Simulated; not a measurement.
The relaxed structure here is a generated cell of Nb2Si: the first start was made by placing the elements on the sites of a structure type, and the end was not matched to a known phase here, so it may be hypothetical.

One stationary structure of Nb2Si. Space group P6₃/mmc (No. 194), AFLOW prototype AB2_hP12_194_f_ah (C14, as in MgZn2). The numbers are results of r2SCAN (plane waves to 500 eV, PAW, scalar-relativistic), not measurements.

Space group P6₃/mmc (No. 194); a = b = 5.387 Å, c = 8.497 Å, α = β = 90.00°, γ = 120.00°

```
atom  site  symmetry       x       y       z
----  ----  --------  ------  ------  ------
Si      4f       3m.  0.3333  0.6667  0.0708
Nb      2a      -3m.  0.0000  0.0000  0.0000
Nb      6h       mm2  0.3406  0.1703  0.2500
```

| Item | Value |
|---|---|
| Volume per atom | 17.80 Å³ |
| Band gap | no gap (metallic) |
| Density of states at the Fermi level | about 0.69 states/eV/atom (0.05 eV Fermi–Dirac broadening, 8×8×5 k-mesh) |
| Shortest distances | Nb–Nb 2.63 Å; Si–Si 3.05 Å; Nb–Si 3.09 Å |
| k-mesh | 8×8×5 |

Band energies at high-symmetry points (eV from the Fermi level; labels of this space group; no spin-orbit coupling), from −5 eV up to 1.7 eV:

```csv
point,energies
Γ,-4.78 -4.71 -4.71 -4.53 -4.12 -3.87 -3.87 -3.27 -3.27 -2.83 -2.83 -2.65 -2.53 -2.31 -2.31 -1.37 -1.37 -1.34 -1.34 -1.20 -1.20 0.56 0.64 1.05 1.05 1.25
M,-4.36 -4.04 -3.82 -3.58 -3.54 -3.44 -2.98 -2.83 -2.78 -2.74 -2.59 -2.55 -2.39 -2.10 -1.94 -1.16 -1.13 -0.86 -0.81 -0.59 -0.57 -0.42 -0.11 0.02 0.14 0.33 0.36 0.52 0.74 0.86 1.34
K,-4.61 -4.61 -4.01 -3.30 -2.99 -2.90 -2.90 -2.72 -2.64 -2.64 -2.38 -2.38 -2.01 -2.01 -1.52 -1.52 -1.31 -1.31 -1.30 -1.25 -0.79 -0.79 -0.58 0.22 0.25 0.31 0.31 0.99 1.38 1.38 1.48 1.69
A,-4.35 -4.35 -4.35 -4.35 -3.92 -3.92 -3.07 -3.07 -3.07 -3.07 -1.79 -1.79 -1.79 -1.79 -1.68 -1.68 -1.37 -1.37 -1.37 -1.37 -0.95 -0.95
L,-4.53 -4.53 -4.07 -4.07 -3.86 -3.86 -3.27 -3.27 -2.79 -2.79 -2.76 -2.76 -2.46 -2.46 -1.53 -1.53 -1.33 -1.33 -1.02 -1.02 -0.28 -0.28 -0.13 -0.13 0.11 0.11 0.14 0.14 1.12 1.12 1.35 1.35 1.37 1.37
H,-4.91 -4.91 -3.85 -3.85 -3.84 -3.84 -3.15 -3.15 -2.69 -2.69 -2.38 -2.38 -1.93 -1.93 -1.87 -1.87 -1.44 -1.44 -1.29 -1.29 -0.97 -0.97 -0.01 -0.01 0.27 0.27 0.38 0.38 0.54 0.54 1.53 1.53 1.71 1.71
```

No spin polarisation in the result.

The run could not lose the symmetry of its start: the end is stationary, and may be a saddle point rather than a minimum.
